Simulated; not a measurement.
Cs in space group I4_1/amd (No. 141; Cs on 4b) at seven volumes, the unnamed program at the r²SCAN level (PAW), shape and atoms relaxed at each. One row is withheld.

| V (Å³/atom) | P (GPa) |
|---|---|
| 115.030 | 0.17 |
| 118.822 | 0.11 |
| 122.614 | 0.05 |
| 126.407 | 0.00 |
| 130.199 | -0.05 |
| 133.991 | ? |
| 137.783 | -0.12 |

Task: Fit the shown pressures and predict the withheld one.

Result: P = (3/2)B₀(x^(7/2) − x^(5/2))[1 + (3/4)(B′ − 4)(x − 1)] with x = (V₀/V)^(2/3). Least squares on the six rows gives V₀ = 126.327 Å³/atom, B₀ = 1.6 GPa, B′ = 2.99. At V = 133.991, x = 0.9615 and P = -0.09 GPa. The run itself gave -0.09 GPa.

The first step of the workflow began from a Materials Project structure, measured or hypothetical; the Crystallography Open Database copy checked does not list it. It is not the phase usual at ambient conditions (space group No. 229). The r²SCAN relaxation kept the symmetry of its start; its stability against distortions is not shown here. Spin–orbit coupling is left out wherever it is not named.

Potentials: the earlier of the program's two PAW sets. The files were generated under PBE; for other functionals the program regenerates the frozen cores, and for LDA and PBEsol the local potential too.
